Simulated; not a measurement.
HfZn: distorted cells

Theory: DFT PBEsol, scalar-relativistic, plane waves, PAW.

Cutoff 420 eV; k points 12×12×12 on the computed 2-atom cell (Γ-centred); Gaussian smearing, width 0.10 eV; no spin polarisation.

Reference cell:

```xyz
2
Lattice="3.2751 0.0000 0.0000 0.0000 3.2751 0.0000 0.0000 0.0000 3.2751" Properties=species:S:1:pos:R:3 pbc="T T T"
Hf    1.6376    1.6376    1.6376
Zn    0.0000    0.0000    0.0000
```

Each variant moves atoms of this cell by the vectors given, if any (Å), and then applies a symmetric strain (tensor components, Cartesian axes). The reference cell isn't relaxed at this level. Energies are per atom at zero smearing, counted from the lowest variant. Pressure is positive in compression.

1. no strain; moves: Hf1 (0.006, -0.126, -0.081)
2. strain (xx yy zz yz xz xy, %) -0.42 -0.42 -3.42 0.00 0.00 0.00
3. strain (xx yy zz yz xz xy, %) 3.44 2.77 3.44 -0.08 1.00 0.08
4. strain (xx yy zz yz xz xy, %) 0.36 0.36 0.36 0.00 0.00 0.00
5. strain (xx yy zz yz xz xy, %) -0.07 -0.07 -0.07 0.00 0.00 0.00
6. strain (xx yy zz yz xz xy, %) 1.56 1.56 1.56 0.00 0.00 0.00

```csv
variant,ΔE (meV/atom),P (GPa),largest force (eV/Å),space group
1,26.9,-1.33,0.72,P1
2,4.9,3.55,0.00,P4/mmm
3,79.4,-11.19,0.00,C2/m
4,3.8,-3.39,0.00,Pm-3m
5,0.0,-1.90,0.00,Pm-3m
6,25.1,-7.08,0.00,Pm-3m
```

Spin–orbit coupling is left out, which can shift energies with elements as heavy as these.

Run times: 6 timed runs behind this (PBEsol single point; inputs of 2 atoms) took 8.5 s to 2 min of wall time each (median 14 s), on one thread (processor not recorded). Launch command: `dft run input.yaml --threads 1 --pin off --max-ram 1331MiB --backend cpu --events-out ev --progress --plain --runs-dir out`. The program was a development build.
